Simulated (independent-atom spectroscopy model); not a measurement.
X-ray reflectivity of Sc / Si

Simulated: specular X-ray reflectivity by Parratt recursion with Névot-Croce roughness and Henke factors; no beam divergence or background; θ is the grazing angle of incidence, not 2θ. Photon energy 17479.3 eV; layers from the top.

```
layer  density (g/cm³)  thickness (nm)  roughness of its top (nm)
   Sc             2.72            3.37                       0.63
   Si             2.33       substrate                        0.3
```

(θ (°), log₁₀ R): (0.100, -0.03), (0.150, -1.59), (0.200, -2.19), (0.250, -2.62), (0.300, -2.99), (0.350, -3.32), (0.400, -3.64), (0.450, -3.96), (0.500, -4.28), (0.550, -4.61), (0.600, -4.91), (0.650, -5.17), (0.700, -5.37), (0.750, -5.52), (0.800, -5.66), (0.850, -5.81), (0.900, -5.99), (0.950, -6.21), (1.000, -6.48), (1.050, -6.81), (1.100, -7.23), (1.150, -7.81), (1.200, -8.77)

The reflectivity stays below one half from 0.15° on. Away from its ends the grid shows no minima deeper than 0.02 in log₁₀ R, and log₁₀ R is -8.8 at 1.2°.
